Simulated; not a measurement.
A starting guess for MnIr:

```yaml
crystal:
  lattice:
    - [3.85500, 0.00000, 0.00000]
    - [0.00000, 3.85500, 0.00000]
    - [0.00000, 0.00000, 3.64400]
  atoms:
    - { symbol: Mn, position: [0.00000, 0.00000, 0.00000], spin: 3.5 }
    - { symbol: Mn, position: [0.50000, 0.50000, 0.00000], spin: -3.5 }
    - { symbol: Ir, position: [0.50000, 0.00000, 0.50000] }
    - { symbol: Ir, position: [0.00000, 0.50000, 0.50000] }
```

Q: What pressure does PBEsol (plane waves, PAW) find here?

A: -12.5 GPa.

Q: Cell and atoms are relaxed under the start's symmetry. What changes?

A: The volume shrinks by 5.2 % and the energy changes by -29 meV/atom; space group P4/mmm. Structure at the end of this first relaxation, on a coarse k-mesh:
```yaml
crystal:
  lattice:
    - [3.77819, 0.00000, 0.00000]
    - [0.00000, 3.77819, 0.00000]
    - [0.00000, 0.00000, 3.59672]
  atoms:
    - { symbol: Mn, position: [0.00000, 0.00000, 0.00000] }
    - { symbol: Mn, position: [0.50000, 0.50000, 0.00000] }
    - { symbol: Ir, position: [0.50000, 0.00000, 0.50000] }
    - { symbol: Ir, position: [0.00000, 0.50000, 0.50000] }
```

The start of the workflow was typed in or built on a structure type; the Crystallography Open Database files this formula in space group No. 123, but the cells were not matched. Its standing as an ambient phase is unchecked. The PBEsol relaxation kept the symmetry of its start, as lowered by the spin order; whether a distortion lowers the energy is not shown. The runs shown start from the moments given; the last run of the workflow is antiferromagnetic, chosen from 5 collinear starts compared on coarse meshes (ties went to the first, and starts can fall back to one state), not a proven ground state. Scalar-relativistic: spin–orbit coupling is off unless named, which matters more the heavier the elements.

Potentials: the later of the program's two PAW sets.
